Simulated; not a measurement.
## CmAs (rocksalt structure)

Level of theory: DFT, PBE with spin–orbit coupling, two-component spinors; plane waves to 420 eV with PAW datasets, Γ-centred 10×10×10 mesh, 0.05 eV Gaussian smearing; PAW files: the program's generated set soft_2.

```xyz
2
Lattice="0.0000 2.9461 2.9461 2.9461 0.0000 2.9461 2.9461 2.9461 0.0000" Properties=species:S:1:pos:R:3 pbc="T T T"
Cm    2.9461    2.9461    2.9461
As    0.0000    0.0000    0.0000
```

The start was a prototype's sites filled with these elements; the Crystallography Open Database holds the compound in this structure.

Magnetic state: ferromagnetic, site spin moments Cm 5.83 μB, along [001] (Cartesian), which lowers the symmetry.

The run above is the reference. The same cell was run again with other input settings; several of them aren't fit for production, so the rows show the settings' effect and aren't properties of the material.

| keys changed | outcome | ΔE (meV/atom) | P (GPa) | gap on the mesh (eV) | cell moment (μB) | largest force component (eV/Å) | SCF iterations | rough core-seconds | new warnings |
| --- | --- | --- | --- | --- | --- | --- | --- | --- | --- |
| none (reference) | converged | 0.0 | 0.0 | metal | 6.63 | 0.000 | – | – | – |
| scf.mixing.preconditioner: "kerker" | converged | 0.0 | 0.0 | metal | 6.63 | 0.000 | 15 | 150 | – |
| scf.mixing.preconditioner: "kerker_dos"; scf.initial_density.chi_scale: 0.3; scf.mixing.algorithm: "msr1"; scf.mixing.beta: 0.05; scf.mixing.ndim: 16 | converged | 0.0 | 0.0 | metal | 6.63 | 0.000 | 26 | 300 | – |

These changes also left energy (to 0.1 meV/atom), pressure, gap, moment and forces as in the reference: scf.occupations.width: 0.05 → 0.025 | scf.lower_state_search: "standard" | scf.occupations.method: "gaussian" → "cold"; scf.occupations.width: 0.05 → 0.001 | scf.mixing.preconditioner: "kerker" | basis.xc_grid: 2.

ΔE is the energy with the smearing extrapolated to zero. It is left out where the change alters the Hamiltonian or the spin treatment. The varied runs start from atomic densities (corrected by the program's trained start where that serves), with the default search for lower states unless a row changes it, while the reference went on from a saved state, so a magnet may end in another state whatever the setting.

Problem. What happens with these changes: kpoints.mp_grid.grid: [10, 10, 10] → [7, 7, 7]?

Solution. outcome converged, ΔE (meV/atom) 1.6, P (GPa) 0.0, gap on the mesh (eV) metal, cell moment (μB) 6.64, largest force component (eV/Å) 0.000, SCF iterations 15, rough core-seconds 60.

Problem. What happens with these changes: scf.occupations.width: 0.05 → null; scf.occupations.method: "gaussian" → "tetrahedron"; scf.mixing.preconditioner: "local_kerker"?

Solution. outcome converged, ΔE (meV/atom) 0.4, P (GPa) 0.0, gap on the mesh (eV) metal, cell moment (μB) 6.64, largest force component (eV/Å) 0.000, SCF iterations 14, rough core-seconds 120, new warnings band table not solved further; tetrahedron derivatives may miss energy slope.

Of the reference: Without a U the 5f levels of Cm lie too near the Fermi level, so their share of the states there, and what hangs on it, is overstated. Site moments are of spin, integrated over Gaussian weights of 0.5 Å, which gives about a tenth less on f atoms than spheres do. No antiparallel order was tried.

A lower state of the open shells can't be excluded.

Hardware used for the timed runs behind this: 4 threads of Arm Neoverse V1. The hosts were shared with other jobs. The program was a development build.
